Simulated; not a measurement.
Input:

Input:
```yaml
crystal:
  lattice:
    - [1.7734731189, -6.7780644386, 0.0]
    - [1.7734731189, 6.7780644386, 0.0]
    - [0.0, 0.0, 3.5803779512]
  atoms:
    - { symbol: Ti, position: [0.8968783475, 0.1031216525, 0.75] }
    - { symbol: Ti, position: [0.1031216525, 0.8968783475, 0.25] }
    - { symbol: Si, position: [0.559165679, 0.440834321, 0.75] }
    - { symbol: Si, position: [0.440834321, 0.559165679, 0.25] }
    - { symbol: Si, position: [0.2497776122, 0.7502223878, 0.75] }
    - { symbol: Si, position: [0.7502223878, 0.2497776122, 0.25] }
kpoints:
  mp_grid: { grid: [12, 12, 11] }
basis: { xc_grid: 2 }
hamiltonian:
  xc: pbe
  pseudopotentials: { kind: paw }
scf:
  occupations: { method: gaussian, width: 0.05 }
relax:
  f_tol: 0.01
  max_steps: 60
  cell: { stress_tol: 0.015 }
output: { eigenvalues: true }
```

Output (shortened):

```
Pseudopotential: Ti, paw, valence charge 12
Pseudopotential: Si, paw, valence charge 4
Functional definition: PBE
Crystal: 6 atoms, lattice volume = 86.077 Å³
Basis set: ecut = 420 eV, 1685 PW (Γ), exchange–correlation on 96×96×48 points (8 copies of the dense FFT grid, shifted against one another)
Bands: 26, of which v1, the nominal top of the filled ones, is band 20 counted from 1 (19 counted from 0)
Symmetry: 8 space group operations
Space group: Cmcm (ITA 63), of the structure as read, at distance tolerance 4.4e-5 Å
k-points: 258 of 1584
SCF iter   1: F=—  HF=-7545.972167 eV  |F-HF|=—  |Δ(HF+E_count)|=         —  Δρ=5.88e-3  dr2=4.67e-2  ethr=1.77e-3  ⟨swp⟩=6.3  Hψ=34061  notcnv=0
preconditioner: auto → Kerker (q_TF=auto, 2.401 Å⁻¹)
SCF iter   2: F=—  HF=-7545.966963 eV  |F-HF|=—  |Δ(HF+E_count)|=   5.20e-3  Δρ=2.36e-3  dr2=8.11e-3  ethr=1.17e-4  ⟨swp⟩=2.0  Hψ=9990  notcnv=0  defer=370
SCF iter   3: F=—  HF=-7545.966301 eV  |F-HF|=—  |Δ(HF+E_count)|=   6.63e-4  Δρ=6.06e-4  dr2=7.16e-4  ethr=2.03e-5  ⟨swp⟩=2.0  Hψ=7272  notcnv=0  defer=370
SCF iter   4: F=—  HF=-7545.966233 eV  |F-HF|=—  |Δ(HF+E_count)|=   6.79e-5  Δρ=1.23e-4  dr2=3.03e-5  ethr=1.79e-6  ⟨swp⟩=2.1  Hψ=7762  notcnv=0  defer=370
SCF iter   5: F=—  HF=-7545.966341 eV  |F-HF|=—  |Δ(HF+E_count)|=   1.08e-4  Δρ=2.83e-5  dr2=1.05e-6  ethr=7.57e-8  ⟨swp⟩=2.0  Hψ=8569  notcnv=0  defer=370
SCF iter   6: F=-7545.966341 eV  HF=-7545.966341 eV  |F-HF|=2.21e-8  |Δ(HF+E_count)|=   5.87e-9  Δρ=5.96e-6  dr2=4.12e-8  ethr=2.50e-10  ⟨swp⟩=8.7  Hψ=29764  notcnv=0
SCF 1 converged in 6 iterations: F = -7545.966341 eV  dr2 = 4.12e-8
relax step   1: F+E_penalty+E_count = -7545.96634105 eV  Δ(F+E_penalty+E_count) = +0.000e0 eV  max|allowed force component| = 1.180e-2 eV/Å  Δτ_max = 0.0000 Å  P = +0.005 GPa  Ω = 86.077 Å³  (6 SCF iters, dr2 threshold 1.00e-7 eV, accepted)
Crystal: 6 atoms, lattice volume = 86.094 Å³
iter 1 solved again at ethr=3.92e-8 eV; its pass at ethr=3.10e-3 eV (dr2=1.57e-5 eV) is discarded
SCF iter   1: F=—  HF=-7545.966268 eV  |F-HF|=—  |Δ(HF+E_count)|=         —  Δρ=1.08e-4  dr2=1.73e-5  ethr=3.92e-8  ⟨swp⟩=2.0  Hψ=33856  notcnv=0
preconditioner: auto → Kerker (q_TF=auto, 2.401 Å⁻¹)
SCF iter   2: F=—  HF=-7545.966375 eV  |F-HF|=—  |Δ(HF+E_count)|=   1.07e-4  Δρ=6.03e-5  dr2=5.68e-6  ethr=3.92e-8  ⟨swp⟩=1.0  Hψ=6717  notcnv=0
SCF iter   3: F=—  HF=-7545.966373 eV  |F-HF|=—  |Δ(HF+E_count)|=   1.62e-6  Δρ=1.15e-5  dr2=2.33e-7  ethr=1.42e-8  ⟨swp⟩=2.2  Hψ=9077  notcnv=0
iter 4 did not close the SCF: its close was put off for the readings that it lacked (scf_convergence_deferred on its scf_iter line)
SCF iter   4: F=-7545.966373 eV  HF=-7545.966373 eV  |F-HF|=6.18e-9  |Δ(HF+E_count)|=   5.60e-8  Δρ=3.51e-6  dr2=1.26e-8  ethr=5.84e-10  ⟨swp⟩=2.1  Hψ=9196  notcnv=0
iter 5 did not close the SCF: its close was put off for the readings that it lacked (scf_convergence_deferred on its scf_iter line)
SCF iter   5: F=-7545.966373 eV  HF=-7545.966373 eV  |F-HF|=2.86e-10  |Δ(HF+E_count)|=   1.74e-9  Δρ=8.85e-7  dr2=6.89e-10  ethr=3.16e-11  ⟨swp⟩=2.2  Hψ=9513  notcnv=0
SCF iter   6: F=-7545.966373 eV  HF=-7545.966373 eV  |F-HF|=1.46e-11  |Δ(HF+E_count)|=  9.09e-11  Δρ=1.37e-7  dr2=2.54e-11  ethr=1.72e-12  ⟨swp⟩=1.3  Hψ=18409  notcnv=0
SCF 2 converged in 6 iterations: F = -7545.966373 eV  dr2 = 2.54e-11
relax step   2: F+E_penalty+E_count = -7545.96637326 eV  Δ(F+E_penalty+E_count) = -3.221e-5 eV  max|allowed force component| = 4.254e-3 eV/Å  Δτ_max = 0.0008 Å  P = -0.002 GPa  Ω = 86.094 Å³  energy of the carried Pulay correction = -2.661e-6 eV  (6 SCF …
Crystal: 6 atoms, lattice volume = 86.094 Å³
iter 1 solved again at ethr=5.42e-8 eV; its pass at ethr=3.10e-3 eV (dr2=2.17e-5 eV) is discarded
SCF iter   1: F=—  HF=-7545.966264 eV  |F-HF|=—  |Δ(HF+E_count)|=         —  Δρ=3.45e-5  dr2=2.37e-8  ethr=5.42e-8  ⟨swp⟩=3.1  Hψ=50279  notcnv=0
preconditioner: auto → Kerker (q_TF=auto, 2.401 Å⁻¹)
SCF iter   2: F=—  HF=-7545.966376 eV  |F-HF|=—  |Δ(HF+E_count)|=   1.12e-4  Δρ=1.75e-5  dr2=6.14e-9  ethr=5.92e-11  ⟨swp⟩=2.1  Hψ=11923  notcnv=0
SCF iter   3: F=—  HF=-7545.966376 eV  |F-HF|=—  |Δ(HF+E_count)|=   7.20e-7  Δρ=3.10e-6  dr2=3.25e-10  ethr=1.54e-11  ⟨swp⟩=1.7  Hψ=7156  notcnv=0
SCF iter   4: F=—  HF=-7545.966376 eV  |F-HF|=—  |Δ(HF+E_count)|=   2.31e-8  Δρ=1.69e-7  dr2=8.78e-12  ethr=1.00e-12  ⟨swp⟩=2.1  Hψ=7972  notcnv=0
iter 5 did not close the SCF: its close was put off for the readings that it lacked (scf_convergence_deferred on its scf_iter line)
SCF iter   5: F=-7545.966376 eV  HF=-7545.966376 eV  |F-HF|=0.00e0  |Δ(HF+E_count)|=  1.46e-11  Δρ=8.34e-8  dr2=3.78e-12  ethr=1.00e-12  ⟨swp⟩=1.0  Hψ=6708  notcnv=0
iter 6 did not close the SCF: its close was put off for the readings that it lacked (scf_convergence_deferred on its scf_iter line)
SCF iter   6: F=-7545.966376 eV  HF=-7545.966376 eV  |F-HF|=9.09e-13  |Δ(HF+E_count)|=  2.73e-12  Δρ=2.36e-8  dr2=2.45e-13  ethr=1.00e-12  ⟨swp⟩=1.0  Hψ=6708  notcnv=0
iter 7 did not close the SCF: its close was put off for the readings that it lacked (scf_convergence_deferred on its scf_iter line)
SCF iter   7: F=-7545.966376 eV  HF=-7545.966376 eV  |F-HF|=1.82e-12  |Δ(HF+E_count)|=  9.09e-13  Δρ=8.21e-9  dr2=4.77e-14  ethr=1.00e-12  ⟨swp⟩=1.0  Hψ=6708  notcnv=0
iter 8 did not close the SCF: its close was put off for the readings that it lacked (scf_convergence_deferred on its scf_iter line)
SCF iter   8: F=-7545.966376 eV  HF=-7545.966376 eV  |F-HF|=9.09e-13  |Δ(HF+E_count)|=    0.00e0  Δρ=2.55e-9  dr2=3.30e-15  ethr=1.00e-12  ⟨swp⟩=1.0  Hψ=6708  notcnv=0
SCF iter   9: F=-7545.966376 eV  HF=-7545.966376 eV  |F-HF|=3.64e-12  |Δ(HF+E_count)|=    0.00e0  Δρ=7.05e-10  dr2=2.57e-16  ethr=1.00e-12  ⟨swp⟩=2.0  Hψ=16873  notcnv=0
SCF 3 converged in 9 iterations: F = -7545.966376 eV  dr2 = 2.57e-16
relax step   3: F+E_penalty+E_count = -7545.96637628 eV  Δ(F+E_penalty+E_count) = -3.022e-6 eV  max|allowed force component| = 4.250e-3 eV/Å  Δτ_max = 0.0000 Å  P = -0.002 GPa  Ω = 86.094 Å³  stress off target by 9.81e-3 GPa  SCF on the basis re-selected at …
basis re-selected at this cell: Δ(F+E_penalty+E_count) = -3.022e-6 eV, ΔP = +0.000 GPa vs the last step
the relaxation is at rest under the 8 symmetry operations that the run kept from its start: a minimum is not shown …
SCF converged after 9 iterations
Stability not checked: this state was not tested for a lower state beside it, because too few of the mixer's solves of this state at the end of the SCF gave a …
Free energy (F): -7545.966376 eV
Harris-Foulkes:  -7545.966376 eV  (|F-HF|=3.64e-12)
Internal energy: -7545.964156 eV  (E = F + TS)
E sigma→0 (E₀):  -7545.965266 eV
Entropy (-TS):   -0.002220 eV (-0.370 meV/atom)
Fermi energy:    12.790091 eV
--- Per-component energies (eV) ---
  E_band       = -230.233849
  E_kinetic    = 718.889515
  E_local      = -2080.651654  (includes V_loc(G=0)·N_el)
  E_nonlocal   = 118.422369
  E_hartree    = 903.272845
  E_xc         = -422.747517
  E_vxc        = -440.546930  (∫ρ·V_xc dr)
  E_paw        = -4146.861892  (= ΣΔE_a)
  E_vpaw       = -352.893123  (= ΣTr[D̂ρ^β])
  E_aug_tail   = 0.000284  (compensation charges beyond the density's cutoff)
  E_ewald      = -2636.288108
  E_smearing   = -0.002220  (= −TS)
  E_closure    = 0.000000  (closes the sum)
  Σ components = -7545.966376   (vs F -7545.966376, Δ=0.00e0)
  [band-id]    e_kinetic+e_local+e_nonlocal+2·e_hartree+e_vxc+e_vpaw+e_augmentation_tail = -230.233849   (vs E_band -230.233849, Δ=4.39e-7)
--- Forces (eV/Å), atoms counted from 1 ---
  atom   1  Ti     0.00000000     0.00025227     0.00000000
  atom   2  Ti     0.00000000    -0.00025227     0.00000000
  atom   3  Si     0.00000000    -0.00425049     0.00000000
  atom   4  Si     0.00000000     0.00425049     0.00000000
  atom   5  Si     0.00000000     0.00240964     0.00000000
  atom   6  Si     0.00000000    -0.00240964     0.00000000
  max |Σ_I F_I| component: 1.39e-17 eV/Å
--- Stress (GPa, compression-positive) ---
        0.000333       0.000000       0.000000
        0.000000      -0.009810       0.000000
        0.000000       0.000000       0.002411
  P = ⅓ Tr σ = -0.0024 GPa (-0.024 kbar)
--- Band table (eV; the first three rows and the last of 258) ---
  k-point 0: bands = ["-44.0376", "-44.0288", "-20.3893", "-20.3537", "-20.3435", "-20.3414", "-20.3183", "-20.3056", "-0.2210", "2.0025", "4.2666", "9.4046", "9.7140", "9.8771", "10.2729", "10.2778", "10.6632", "10.7197", "10.7533", "13.2472", "13.4779", …
  k-point 1: bands = ["-44.0371", "-44.0287", "-20.3881", "-20.3530", "-20.3492", "-20.3413", "-20.3227", "-20.3053", "-0.1238", "2.0849", "4.3543", "8.3798", "9.3560", "9.9319", "10.2568", "10.6419", "10.6874", "10.7427", "11.0561", "13.0388", "13.3388", …
  k-point 2: bands = ["-44.0359", "-44.0285", "-20.3856", "-20.3635", "-20.3511", "-20.3408", "-20.3332", "-20.3059", "0.1660", "2.3313", "4.5925", "7.0810", "8.2556", "10.0611", "10.0833", "10.7046", "10.7871", "10.8801", "11.7565", "12.6426", "13.0907", …
  k-point 257: bands = ["-44.0304", "-44.0292", "-20.4051", "-20.4042", "-20.3432", "-20.3413", "-20.3301", "-20.3223", "2.5245", "3.0881", "3.5274", "4.0611", "8.8632", "9.1557", "9.5931", "9.7714", "10.6798", "10.8658", "11.6168", "12.2337", "12.9779", …
--- Relaxed structure (2 steps of the walk, 2 accepted, 1 SCFs on fresh bases) ---
  F+E_penalty+E_count = -7545.96637628 eV   max|allowed force component| = 4.250e-3 eV/Å   (the final SCF, on the basis selected at the relaxed cell)
  cell:  # Å, volume = 86.0943 Å³
    - [1.7731179070505256, -6.782588262775565, 0.0]
    - [1.7731179070505256, 6.782588262775565, 0.0]
    - [0.0, 0.0, 3.579409293090316]
  atoms:
    - { symbol: Ti, position: [0.8968531665503336, 0.10314683344966641, 0.7500000000000001] }
    - { symbol: Ti, position: [0.10314683344966641, 0.8968531665503336, 0.25000000000000006] }
    - { symbol: Si, position: [0.5591802301401069, 0.4408197698598932, 0.7500000000000001] }
    - { symbol: Si, position: [0.4408197698598932, 0.5591802301401069, 0.25000000000000006] }
    - { symbol: Si, position: [0.2497168893562321, 0.750283110643768, 0.7500000000000001] }
    - { symbol: Si, position: [0.750283110643768, 0.2497168893562321, 0.25000000000000006] }
```

Cost: about 2.3 core-minutes (a rough figure) on shared cores.

The cell was relaxed with PBE under the symmetry of its start. No spin polarisation was allowed.

Potentials: the later of the program's two PAW sets.

The program is a plane-wave DFT code.
